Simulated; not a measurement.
## Is this Zn₃S₂O stable against decomposition?

The calculation used an electronic-structure code, DFT PBE, scalar-relativistic, plane waves, PAW. All cells share a 420 eV cutoff and Γ-centred k meshes spaced at most about 0.3 Å⁻¹ (2π included). No spin polarisation.

The zero of energy is the elements' standard structures at the same level (O₂ as a molecule); no fitted shifts are applied.

These are static total energies at zero pressure. The reference form of S is held partly by dispersion forces, which this level lacks.

The competitors are the elements and 13 reference phases of this chemical system (from databases or known types, among them S3O4, S8O, SO2, SO3, SO4, Zn3S2O9, Zn5O12, ZnO), relaxed at the same level; other known phases may be missing.

The candidate was reached from: S and O ordered on zinc blende sites.

```
Zn S O
1.0
     3.67071    0.00000    0.00000
    -1.83535    3.17893    0.00000
     0.00000    0.00000    8.95897
Zn S O
3 2 1
Cartesian
  0.0000 2.1193 0.2320
  0.0000 0.0000 2.7300
  1.8354 1.0596 5.9618
  1.8354 1.0596 3.6304
  0.0000 2.1193 6.8563
  0.0000 0.0000 0.7472
```

Q: Into what would it decompose?

A: Its formation energy is -0.909 eV/atom. The lowest competing mixture at this composition is this:

```
phase       space group  source  share of atoms  ΔE_f (eV/atom)
  ZnO  P6_3mc (No. 186)     COD          0.3333          -1.424
  ZnS   F-43m (No. 216)     COD          0.6667          -0.822
```

The mixture lies at -1.023 eV/atom, and the candidate lies 114 meV/atom above it. The candidate matches no cell in the subsets of the Crystallography Open Database and the Materials Project at hand. It is metastable at best. Whether it is a true minimum wasn't tested by phonons.
